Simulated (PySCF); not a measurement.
A molecule has these computed properties:

```
Item                                                                                                Value
---------------------------------------------------------------------------------------------  ----------
mean static polarisability (PBE/def2-TZVP, PySCF; gas phase, geometry B3LYP-D3(BJ)/def2-SVP)   96.8 bohr³
orbital gap (PBE0/def2-TZVP, PySCF; gas phase, geometry B3LYP-D3(BJ)/def2-SVP)                    5.39 eV
highest occupied level (PBE0/def2-TZVP, PySCF; gas phase, geometry B3LYP-D3(BJ)/def2-SVP)        -7.10 eV
orbital gap (PBE/def2-TZVP, PySCF; gas phase, geometry B3LYP-D3(BJ)/def2-SVP)                     3.61 eV
dipole moment (PBE0/def2-TZVP, PySCF; gas phase, geometry B3LYP-D3(BJ)/def2-SVP)                   3.72 D
dipole moment (PBE/def2-TZVP, PySCF; gas phase, geometry B3LYP-D3(BJ)/def2-SVP)                    3.51 D
highest occupied level (PBE/def2-TZVP, PySCF; gas phase, geometry B3LYP-D3(BJ)/def2-SVP)         -6.04 eV
mean static polarisability (PBE0/def2-TZVP, PySCF; gas phase, geometry B3LYP-D3(BJ)/def2-SVP)  94.9 bohr³
```

Task: Which substance is it?
A) H2AlBrClN (SMILES [NH2][Al]([Cl])[Br])
B) C2H6FNbO (SMILES [CH3][Nb]([CH3])(=[O])[F])
C) C3H7BeBr (SMILES C[CH](C)[Be][Br])
D) C2H6BiBr (SMILES [CH3][Bi]([CH3])[Br])

Result: D, C2H6BiBr (SMILES [CH3][Bi]([CH3])[Br]). The others differ: H2AlBrClN (SMILES [NH2][Al]([Cl])[Br]) has orbital gap 4.94 eV (PBE/def2-TZVP, PySCF; gas phase, geometry TPSSh-D3(BJ)/def2-SVP) and orbital gap 7.19 eV (PBE0/def2-TZVP, PySCF; gas phase, geometry TPSSh-D3(BJ)/def2-SVP); C2H6FNbO (SMILES [CH3][Nb]([CH3])(=[O])[F]) has mean static polarisability 69.8 bohr³ (PBE/def2-TZVP, PySCF; gas phase, geometry PBE0-D3(BJ)/def2-SVP) and dipole moment 2.56 D (PBE/def2-TZVP, PySCF; gas phase, geometry PBE0-D3(BJ)/def2-SVP); C3H7BeBr (SMILES C[CH](C)[Be][Br]) has orbital gap 5.36 eV (PBE/def2-TZVP, PySCF; gas phase, geometry PBE0-D3(BJ)/def2-SVP) and orbital gap 7.44 eV (PBE0/def2-TZVP, PySCF; gas phase, geometry PBE0-D3(BJ)/def2-SVP).
